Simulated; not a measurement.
MgO2 in space group Pa-3 (No. 205; Mg on 4a, O on 8c) at seven volumes, PBEsol in a plane-wave PAW code, atoms relaxed at each in a fixed cubic cell. One row is withheld.

| V (Å³/atom) | P (GPa) | gap on the k-mesh (eV) |
|---|---|---|
| 8.604 | 15.64 | 4.31 |
| 8.887 | 9.58 | 4.19 |
| 9.171 | 4.39 | 4.08 |
| 9.455 | -0.02 | 3.97 |
| 9.738 | -3.77 | 3.88 |
| 10.022 | -6.95 | 3.78 |
| 10.306 | ? | ? |

Problem. Fit the shown pressures and predict the withheld one.

Solution. Third-order Birch–Murnaghan: P = (3/2)B₀(x^(7/2) − x^(5/2))[1 + (3/4)(B′ − 4)(x − 1)] with x = (V₀/V)^(2/3). Least squares on the six rows gives V₀ = 9.454 Å³/atom, B₀ = 135.3 GPa, B′ = 4.34. At V = 10.306, x = 0.9441 and P = -9.69 GPa. The run itself gave -9.70 GPa.

Problem. Do the same for the gap.

Solution. A parabola in y = ln(V/V₀) gives E_g = 3.97 + (-3.4)y + (2)y² eV; at y = 0.0863 that is 3.69 eV. The run gave 3.69 eV.

The workflow started from a Materials Project entry (that database holds measured and hypothetical structures alike); the Crystallography Open Database copy checked does not list it. Its standing as an ambient phase is unchecked. The PBEsol relaxation kept the symmetry of its start; its stability against distortions is not shown here.

Potentials: the later of the program's two PAW sets.
